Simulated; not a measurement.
BP:
```yaml
crystal:
  lattice:
    - [6.21054, 0.00000, 0.00000]
    - [0.00000, 3.19282, 0.00000]
    - [0.00000, 0.00000, 5.32554]
  atoms:
    - { symbol: B, position: [0.16200, 0.25000, 0.39839] }
    - { symbol: B, position: [0.33800, 0.75000, 0.89839] }
    - { symbol: B, position: [0.83800, 0.75000, 0.60161] }
    - { symbol: B, position: [0.66200, 0.25000, 0.10161] }
    - { symbol: P, position: [0.83857, 0.25000, 0.39305] }
    - { symbol: P, position: [0.66143, 0.75000, 0.89305] }
    - { symbol: P, position: [0.16143, 0.75000, 0.60695] }
    - { symbol: P, position: [0.33857, 0.25000, 0.10695] }
```

x, y and z are the axes in which the lattice vectors are written.

**Question.** Give the high-frequency dielectric tensor and the Born effective charge tensors of the independent atoms from DFPT, plane-wave PAW LDA.

**Answer.** 
ε∞:
```
8.90  0.00  0.00
0.00  8.84  0.00
0.00  0.00  7.98
```
Z* of atom 1 (B), rows: field, columns: displacement, in e:
```
-0.40   0.00  -0.43
 0.00  -0.59   0.00
-0.18   0.00  -0.48
```
Z* of atom 5 (P), rows: field, columns: displacement, in e:
```
0.40  0.00  0.65
0.00  0.59  0.00
0.45  0.00  0.48
```

Space group Pnma. The start of the workflow was typed in or built on a structure type; neither database checked (COD, Materials Project) lists it. It is not the phase usual at ambient conditions (space group No. 216). The cell was relaxed with LDA under the symmetry of its start; whether a distortion lowers the energy is not shown. The volume moved by 22 % from the start of the relaxation.

Potentials: the earlier of the program's two PAW sets. The files were generated under PBE; for other functionals the program regenerates the frozen cores, and for LDA and PBEsol the local potential too.
